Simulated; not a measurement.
Generalised stacking fault of ZrN (rock salt) on the {100} plane. The cell below holds the perfect crystal with the plane normal along z; tilting its third vector by the shift puts one fault into each cell, between planes 2.29 Å apart, at fixed cell height.

```
CELL_PARAMETERS angstrom
      3.24314     0.00000     0.00000
      0.00000     3.24314     0.00000
      1.62157     1.62157     6.87974
ATOMIC_POSITIONS crystal
  N  0.00000 0.00000 0.83333
  N  0.33333 0.33333 0.16667
  N  0.66667 0.66667 0.50000
  Zr 0.50000 0.50000 0.83333
  Zr 0.83333 0.83333 0.16667
  Zr 0.16667 0.16667 0.50000
```

In-plane vectors a = (3.243, 0.000) Å, b = (0.000, 3.243) Å, area 10.52 Å². The shift is s times the vector a (length 3.243 Å), so s = 1 restores the start. The shift is rigid: no atom relaxes. γ = [E(shift) − E(0)] / area.

Computed with r2SCAN (plane waves to 500 eV, PAW, scalar-relativistic). k mesh 12×12×12 (Γ-centred), Fermi-Dirac smearing 0.05 eV. Energies are extrapolated to zero smearing. With partly filled bands, the k mesh leaves noise in γ, roughly 0.02 J/m² as judged from a few cases. Faults lie only 6.9 Å apart, and holding the cell height and the atoms raises γ above its relaxed value. The PAW data are the program's earlier set. ZrN is run without spin polarisation. ZrN was relaxed with its symmetry unable to fall. The zero of γ is zero shift. The last digit holds for this mesh only.

| s | γ (J/m²) |
|---|---|
| 0.000 | 0.00 |
| 0.083 | 0.23 |
| 0.167 | 0.87 |
| 0.250 | 1.82 |
| 0.333 | withheld |
| 0.417 | 3.70 |
| 0.500 | 4.03 |
| 0.583 | 3.70 |
| 0.667 | withheld |
| 0.750 | 1.82 |
| 0.833 | 0.87 |
| 0.917 | 0.23 |

**Question.** Fit a Fourier form (three harmonics of 1 − cos and sin) to the given rows and predict γ at s = 0.333.

**Answer.** Least squares on the 10 given rows: γ = (2.006)·[1 − cos(2πs)] + (-0.098)·[1 − cos(4πs)], in J/m²; root-mean-square residual 0.011 J/m². At 0.333 the fit gives 2.86 J/m²; the calculation gives 2.86 J/m², the same to the digits shown. 

(The slope of γ gives the shear force per area between the displaced halves; near zero shift its curvature is an elastic stiffness.)
